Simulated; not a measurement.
In plane-wave PAW r²SCAN, WS2 in the orthorhombic phase (Pca2_1; W on 4a, S on 4a, S on 4a) relaxes to a = 5.940 Å, b = 5.864 Å, c = 5.823 Å. S on 4a has 3 nearest neighbours from 2.35 Å (trigonal planar). Its formation energy from the elements is -0.28 eV/atom, with no fitted shifts.

Electronic character: metallic (no gap). The magnetic state found is non-magnetic (starting moments vanished).

An equation-of-state fit gives a bulk modulus of 141 GPa. Bader charges are W +1.60, S -0.80 e.

The start of the workflow was typed in or built on a structure type; neither database checked (COD, Materials Project) lists it. It is not the phase usual at ambient conditions (space group No. 194). The r²SCAN relaxation kept the symmetry of its start; whether a distortion lowers the energy is not shown. The workflow began spin-polarised and lost its moments. The references are the lowest solids computed at this level, not always the standard phases. Spin–orbit coupling is left out wherever it is not named.

Potentials: the earlier of the program's two PAW sets. The files were generated under PBE; for other functionals the program regenerates the frozen cores, and for LDA and PBEsol the local potential too.
